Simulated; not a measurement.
Input file for the program:

Input:
```yaml
crystal:
  lattice:
    - [2.933998243, 0.0, 0.0]
    - [-1.4669991215, 2.5409170131, 0.0]
    - [0.0, 0.0, 2.8595679217]
  atoms:
    - { symbol: Nb, position: [0.0, 0.0, 0.0] }
    - { symbol: N, position: [0.6666666667, 0.3333333333, 0.5] }
kpoints:
  mp_grid: { grid: [9, 9, 8] }
hamiltonian:
  xc: hse06
  pseudopotentials: { kind: paw }
scf:
  occupations: { method: gaussian, width: 0.05 }
checkpoint: { read: metal.run }
output: { bader: true, populations: true }
```

Output (shortened):

```
WARN checkpoint.read: basis.xc_grid differs: saved 2, current 1 (points along each axis for each point of the dense box …
WARN checkpoint.read: where the exact-exchange loop starts from the saved orbitals it accepts no state on its first cycle, because this run solves another …
Pseudopotential: Nb, paw, valence charge 13
Pseudopotential: N, paw, valence charge 5
Functional definition: HSE06
Crystal: 2 atoms, lattice volume = 21.318 Å³
Basis set: ecut = 420 eV, 405 PW (Γ)
Bands: 13, of which v1, the nominal top of the filled ones, is band 9 counted from 1 (8 counted from 0)
Symmetry: 12 space group operations
Space group: P-6m2 (ITA 187), of the structure as read, at distance tolerance 2.8e-5 Å
k-points: 60 of 648 (time reversal used)
Exchange kernel: α = 0.2500, screened, ω = 0.2079 Å⁻¹, Wigner–Seitz truncation, v(0) = 1046.7961 eV·Å³, q-mesh 9×9×8, nearest image of the exchange supercell L …
Frozen-core exchange: fock
iter 1 solved again at ethr=6.61e-10 eV; its pass at ethr=1.00e-1 eV (dr2=1.19e-7 eV) is discarded
SCF iter   1: F=—  HF=-4940.666400 eV  |F-HF|=—  |Δ(HF+E_count)|=         —  Δρ=5.74e-5  dr2=4.44e-7  ethr=6.61e-10  ⟨swp⟩=4.0  Hψ=3584  notcnv=0
preconditioner: auto → none
SCF iter   2: F=—  HF=-4940.666400 eV  |F-HF|=—  |Δ(HF+E_count)|=   9.04e-8  Δρ=2.95e-5  dr2=1.87e-7  ethr=6.61e-10  ⟨swp⟩=3.6  Hψ=1659  notcnv=0
SCF iter   3: F=-4940.666400 eV  HF=-4940.666400 eV  |F-HF|=9.44e-9  |Δ(HF+E_count)|=   3.81e-8  Δρ=1.41e-5  dr2=5.58e-8  ethr=6.61e-10  ⟨swp⟩=3.0  Hψ=1563  notcnv=0
SCF 1 converged in 3 iterations: F = -4940.666400 eV  dr2 = 5.58e-8
hybrid outer 1: dexx = +1.556e-7 eV, tail = 2.82e-6 eV
Crystal: 2 atoms, lattice volume = 21.318 Å³
Exchange kernel: α = 0.2500, screened, ω = 0.2079 Å⁻¹, Wigner–Seitz truncation, v(0) = 1046.7961 eV·Å³, q-mesh 9×9×8, nearest image of the exchange supercell L …
Frozen-core exchange: fock
SCF iter   1: F=—  HF=-4940.666428 eV  |F-HF|=—  |Δ(HF+E_count)|=         —  Δρ=3.42e-5  dr2=1.81e-7  ethr=7.84e-8  ⟨swp⟩=2.0  Hψ=1560  notcnv=0
preconditioner: auto → none
iter 2 solved again at ethr=3.00e-11 eV; its pass at ethr=9.83e-10 eV (dr2=5.40e-9 eV) is discarded
SCF iter   2: F=-4940.666428 eV  HF=-4940.666428 eV  |F-HF|=4.21e-9  |Δ(HF+E_count)|=   4.60e-8  Δρ=6.88e-6  dr2=2.32e-8  ethr=3.00e-11  ⟨swp⟩=2.6  Hψ=2936  notcnv=0
SCF 2 converged in 2 iterations: F = -4940.666428 eV  dr2 = 2.32e-8
hybrid outer 2: dexx = +1.117e-7 eV, tail = 4.72e-8 eV, Δε = 1.88e-3 eV (about 3.06e-4 eV left of the loop's levels)
the last iteration of the SCF fills more bands at one k-point than at another …
hybrid SCF converged: 2 outer / 5 inner (+0 warm-up), last move |dexx| = 1.12e-7 eV, tail = 4.72e-8 eV
Stability not checked (fock_operator)
Free energy (F): -4940.666428 eV
Frozen-core exchange: fock
Harris-Foulkes:  -4940.666428 eV  (|F-HF|=4.21e-9)
Internal energy: -4940.666289 eV  (E = F + TS)
E sigma→0 (E₀):  -4940.666359 eV
Entropy (-TS):   -0.000139 eV (-0.069 meV/atom)
Fermi energy:    19.442058 eV
--- Per-component energies (eV) ---
  E_band       = -49.325361
  E_kinetic    = 527.954375
  E_local      = -731.204731  (includes V_loc(G=0)·N_el)
  E_nonlocal   = 160.238161
  E_hartree    = 221.412677
  E_xc         = -190.733955
  E_vxc        = -232.428991  (∫ρ·V_xc dr)
  E_exx        = -50.114619  (= α·E_x^exact, valence–valence)
  E_paw        = -3197.979706  (= ΣΔE_a)
  E_vpaw       = -116.480185  (= ΣTr[D̂ρ^β])
  E_aug_tail   = 0.000097  (compensation charges beyond the density's cutoff)
  E_ewald      = -1679.798868
  E_core_change = -0.439718  (= ΣΔE_core)
  E_smearing   = -0.000139  (= −TS)
  E_closure    =  0.000000  (closes the sum)
  Σ components = -4940.666428   (vs F -4940.666428, Δ=0.00e0)
  [band-id]    e_kinetic+e_local+e_nonlocal+2·e_hartree+e_vxc+2·e_exx+e_vpaw+e_augmentation_tail = -49.325159   (vs E_band -49.325361, Δ=2.03e-4)
--- Band table (eV; the first three rows and the last of 60) ---
  k-point 0: bands = ["-40.1122", "-14.3674", "-14.1254", "-14.1254", "0.4032", "14.2834", "14.2834", "14.8016", "16.3541", "23.4516", "23.4728"]
  k-point 1: bands = ["-40.0930", "-14.5790", "-14.1090", "-14.1090", "0.7374", "13.9411", "14.4207", "14.4207", "17.1703", "21.7976", "21.7976"]
  k-point 2: bands = ["-40.0464", "-15.0624", "-14.0692", "-14.0692", "1.5779", "12.3118", "14.7592", "14.7592", "18.9801", "20.3067", "20.3067"]
  k-point 59: bands = ["-39.7743", "-15.2262", "-14.9259", "-14.8381", "1.9842", "10.4108", "12.3766", "15.3844", "18.7883", "24.1404", "24.3103"]
  guard bands above this table: 2 of the run's 13 bands. The solve was not asked for them (output.publish_guard_bands: true or output.eigenvalues …
--- Löwdin populations: 2 sites ---
  site symbol       q [e]
     0     Nb     12.2602
     1      N      5.6523
  spilling = 0.004863 (of n_electrons = 18.000000)
--- Bader charges: 2 sites ---
  site symbol  charge [e]  shift [e]
     0     Nb      1.6188     0.0009
     1      N     -1.6188     0.0009
  shift: an alarm, by how much a part of what the PAW files miss would move the charge. Where it is large, compare
  with a run on PAW files of another source; a small one proves nothing
  estimated error of the sums over rays = 3.1e-4 e
```

Cost: about 60 core-seconds (a rough figure) on shared cores.

The cell is a constructed one: a structure type filled with these elements; the Crystallography Open Database files this formula in space group No. 187, but the cells were not matched. It is not the phase usual at ambient conditions (space group No. 225). The cell was relaxed with HSE06 under the symmetry of its start; its stability against distortions is not shown here. The run is not spin-polarised. Scalar-relativistic: spin–orbit coupling is off unless named, which matters more the heavier the elements.

Potentials: the later of the program's two PAW sets.

The program is a plane-wave DFT code.
